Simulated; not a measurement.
A run. Input:

Input:
```yaml
crystal:
  lattice:
    - [-1.6548928762, 1.6548928762, 5.6370433622]
    - [1.6548928762, -1.6548928762, 5.6370433622]
    - [1.6548928762, 1.6548928762, -5.6370433622]
  atoms:
    - { symbol: Ta, position: [0.9993661507, 0.4993661507, 0.5] }
    - { symbol: Ta, position: [0.2493661507, 0.2493661507, 0.0] }
    - { symbol: P, position: [0.4166338493, 0.9166338493, 0.5] }
    - { symbol: P, position: [0.6666338493, 0.6666338493, 0.0] }
kpoints:
  mp_grid: { grid: [17, 17, 17] }
  band_path:
    path:
      - [[0.0, 0.0, 0.0], [0.0, 0.0, 0.5], [0.25, 0.25, 0.25], [0.0, 0.5, 0.0], [0.0, 0.0, 0.0], [0.5, 0.5, -0.5], [0.2715465147, 0.7284534853, -0.2715465147]]  # Γ-X-P-N-Γ-M-S
      - [[-0.2715465147, 0.2715465147, 0.2715465147], [0.0, 0.0, 0.0]]  # S_0-Γ
      - [[0.0, 0.0, 0.5], [-0.0430930294, 0.0430930294, 0.5]]  # X-R
      - [[0.5, 0.5, -0.0430930294], [0.5, 0.5, -0.5]]  # G-M
    npoints: 12
basis: { xc_grid: 2 }
hamiltonian:
  xc: pbesol
  pseudopotentials: { kind: paw }
scf:
  n_extra_bands: 8
  convergence: { dr2_threshold: 0.0000000001 }
  occupations: { method: gaussian, width: 0.05 }
checkpoint: { write: metal.run }
output:
  forces: true
  stress: true
  eigenvalues: true
  cutoff_correction: 700 eV
  dos:
    e_range: [-15.0, 12.0]
    de: 0.05
    nscf_kmesh: { grid: [26, 26, 26] }
    projected: { site_lists: { cell: [P, Ta] } }
```

Output (shortened):

```
basis.fft_grid_basis auto: the FFT boxes are laid along the combinations [[1, 0, 1], [0, 1, 1], [0, 0, 1]] of the cell's own vectors, 3.310, 3.310 and 6.104 Å …
Pseudopotential: Ta, paw, valence charge 13
Pseudopotential: P, paw, valence charge 5
Functional definition: PBEsol
Crystal: 4 atoms, lattice volume = 61.752 Å³
Basis set: ecut = 420 eV, 1215 PW (Γ), FFT grids on a1+a3, a2+a3, a3, exchange–correlation on 48×48×90 points (8 copies of the dense FFT grid, shifted against one another)
Bands: 26, of which v1, the nominal top of the filled ones, is band 18 counted from 1 (17 counted from 0)
Symmetry: 8 space group operations
Space group: I41md (ITA 109), of the structure as read, at distance tolerance 4.0e-5 Å
k-points: 405 of 4913 (time reversal used)
SCF iter   1: F=—  HF=-21097.222526 eV  |F-HF|=—  |Δ(HF+E_count)|=         —  Δρ=7.12e-3  dr2=1.61e-2  ethr=1.77e-3  ⟨swp⟩=5.9  Hψ=50835  notcnv=0  defer=12
preconditioner: auto → Kerker (q_TF=auto, 2.494 Å⁻¹)
SCF iter   2: F=—  HF=-21097.222006 eV  |F-HF|=—  |Δ(HF+E_count)|=   5.21e-4  Δρ=4.16e-3  dr2=5.74e-3  ethr=4.47e-5  ⟨swp⟩=1.2  Hψ=13880  notcnv=0  defer=308
SCF iter   3: F=—  HF=-21097.221595 eV  |F-HF|=—  |Δ(HF+E_count)|=   4.11e-4  Δρ=3.46e-4  dr2=7.95e-5  ethr=1.60e-5  ⟨swp⟩=2.7  Hψ=14483  notcnv=0  defer=308
SCF iter   4: F=—  HF=-21097.221572 eV  |F-HF|=—  |Δ(HF+E_count)|=   2.32e-5  Δρ=8.13e-5  dr2=3.82e-6  ethr=2.21e-7  ⟨swp⟩=2.6  Hψ=14824  notcnv=0  defer=308
SCF iter   5: F=—  HF=-21097.221571 eV  |F-HF|=—  |Δ(HF+E_count)|=   8.95e-7  Δρ=1.17e-5  dr2=7.75e-8  ethr=1.06e-8  ⟨swp⟩=2.1  Hψ=13081  notcnv=0  defer=308
SCF iter   6: F=—  HF=-21097.221570 eV  |F-HF|=—  |Δ(HF+E_count)|=   4.43e-7  Δρ=2.29e-6  dr2=2.83e-9  ethr=2.15e-10  ⟨swp⟩=2.3  Hψ=14241  notcnv=0  defer=308
SCF iter   7: F=-21097.221570 eV  HF=-21097.221570 eV  |F-HF|=2.18e-11  |Δ(HF+E_count)|=  1.53e-10  Δρ=3.24e-7  dr2=5.32e-11  ethr=1.00e-12  ⟨swp⟩=7.5  Hψ=49536  notcnv=0
SCF 1 converged in 7 iterations: F = -21097.221570 eV  dr2 = 5.32e-11
NSCF: frozen V_eff on 112 k-points
NSCF: frozen V_eff on 1330 k-points
SCF converged after 7 iterations
Free energy (F): -21097.221570 eV
Harris-Foulkes:  -21097.221570 eV  (|F-HF|=2.18e-11)
Internal energy: -21097.221160 eV  (E = F + TS)
E sigma→0 (E₀):  -21097.221365 eV
Entropy (-TS):   -0.000410 eV (-0.103 meV/atom)
Estimated correction to a cutoff of 700 eV: -0.003113 eV
Fermi energy:    16.262368 eV
--- Per-component energies (eV) ---
  E_band       = -200.565809
  E_kinetic    = 882.434705
  E_local      = -1388.886171  (includes V_loc(G=0)·N_el)
  E_nonlocal   = 102.642183
  E_hartree    = 493.246141
  E_xc         = -561.394522
  E_vxc        = -536.060557  (∫ρ·V_xc dr)
  E_paw        = -17654.278433  (= ΣΔE_a)
  E_vpaw       = -247.188522  (= ΣTr[D̂ρ^β])
  E_aug_tail   = 0.000306  (compensation charges beyond the density's cutoff)
  E_ewald      = -2971.504854
  E_core_change = 0.519485  (= ΣΔE_core)
  E_smearing   = -0.000410  (= −TS)
  E_closure    =  0.000000  (closes the sum)
  Σ components = -21097.221570   (vs F -21097.221570, Δ=0.00e0)
  [band-id]    e_kinetic+e_local+e_nonlocal+2·e_hartree+e_vxc+e_vpaw+e_augmentation_tail = -200.565775   (vs E_band -200.565809, Δ=3.39e-5)
--- Forces (eV/Å), atoms counted from 1 ---
  atom   1  Ta     0.00000000     0.00000000     0.00004800
  atom   2  Ta     0.00000000     0.00000000     0.00004800
  atom   3  P      0.00000000     0.00000000    -0.00004788
  atom   4  P      0.00000000     0.00000000    -0.00004788
  max |Σ_I F_I| component: 2.40e-7 eV/Å
--- Stress (GPa, compression-positive) ---
       -0.000608       0.000000       0.000000
        0.000000      -0.000608       0.000000
        0.000000       0.000000      -0.000844
  P = ⅓ Tr σ = -0.0007 GPa (-0.007 kbar)
--- Band table (eV; the first three rows and the last of 405) ---
  k-point 0: bands = ["-51.6201", "-51.6021", "-18.3526", "-18.1874", "-18.1874", "-18.0366", "-18.0366", "-17.9860", "2.4568", "5.3654", "9.1411", "12.8256", "13.7034", "13.7063", "13.7063", "14.2598", "14.6354", "14.6354", "17.2941", "18.2965", "18.9207", …
  k-point 1: bands = ["-51.6195", "-51.6017", "-18.3484", "-18.1962", "-18.1940", "-18.0457", "-18.0432", "-17.9850", "2.5641", "5.4107", "9.1893", "12.6475", "13.5188", "13.6874", "13.7010", "14.0982", "14.6312", "14.7974", "17.1011", "17.9848", "19.0384", …
  k-point 2: bands = ["-51.6175", "-51.6006", "-18.3370", "-18.2208", "-18.2118", "-18.0696", "-18.0617", "-17.9846", "2.8753", "5.5260", "9.3606", "12.2149", "13.1360", "13.2431", "13.3082", "14.2084", "14.9160", "15.0913", "16.7111", "17.2774", "18.8989", …
  k-point 404: bands = ["-51.6109", "-51.6108", "-18.2087", "-18.1938", "-18.1721", "-18.1660", "-18.0360", "-18.0285", "3.6360", "3.6474", "11.6188", "11.6718", "12.8330", "13.0466", "13.2364", "13.5078", "15.2076", "15.4597", "17.5609", "17.9738", …
```

Cost: roughly 4 core-minutes on shared cores.

Space group I4_1md. The workflow started from a Materials Project entry (that database holds measured and hypothetical structures alike). This is the non-centrosymmetric NbAs-type structure in which TaP is known to crystallise. The cell was relaxed with PBEsol under the symmetry of its start; of distortions, only those at the zone centre were tested. The run is not spin-polarised. A small band overlap can be real or an error of a semilocal functional. Scalar-relativistic: spin–orbit coupling is off unless named, which matters more the heavier the elements.

Potentials: the later of the program's two PAW sets.

The program is a plane-wave DFT code.
